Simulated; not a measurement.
The relaxed structure here is a generated cell of SnO: the first start was made by placing the elements on the sites of a structure type, and the end was not matched to a known phase here, so it may be hypothetical. Known forms of SnO include space group No. 129.

A relaxed structure of SnO. The numbers are results of r2SCAN (plane waves to 500 eV, PAW, scalar-relativistic), not measurements.

```cif
data_O2Sn2
_chemical_formula_sum 'Sn2 O2'
_space_group_name_H-M_alt 'P 1'
_space_group_IT_number 1
_cell_length_a 4.66457
_cell_length_b 4.66457
_cell_length_c 2.97582
_cell_angle_alpha 90.000
_cell_angle_beta 90.000
_cell_angle_gamma 93.868
loop_
_space_group_symop_operation_xyz
  'x, y, z'
loop_
_atom_site_label
_atom_site_type_symbol
_atom_site_fract_x
_atom_site_fract_y
_atom_site_fract_z
_atom_site_occupancy
Sn1 Sn 0.75218 0.75218 0.00000 1
Sn2 Sn 0.24782 0.24782 0.00000 1
O1 O 0.79361 0.20639 0.00000 1
O2 O 0.20639 0.79361 0.00000 1
```

Q: Find the space group and the Wyckoff positions (tolerance 0.01 Å).

A: Space group Cmmm (No. 65); a = 6.370 Å, b = 6.816 Å, c = 2.976 Å, α = β = γ = 90.00°

```csv
atom,site,symmetry,x,y,z
Sn,4g,2mm,0.2478,0.0000,0.0000
O,4i,m2m,0.0000,0.2064,0.0000
```

Q: Give the shortest distances between elements (the closest pairs, up to four, under 3.6 Å).

A: O–Sn 2.11 Å; O–O 2.81 Å; Sn–Sn 2.98 Å.

| Property | Value |
|---|---|
| Volume per atom | 16.15 Å³ |
| Band gap | no gap (metallic) |
| Density of states at the Fermi level | about 0.059 states/eV/atom (0.05 eV Fermi–Dirac broadening, 10×10×16 k-mesh) |

No spin polarisation in the result.

The run could not lose the symmetry of its start, so the end can be a saddle point.

It was reached from a disturbed copy of a P4/mmm (No. 123) cell, against which it lies -0.02 eV/atom.
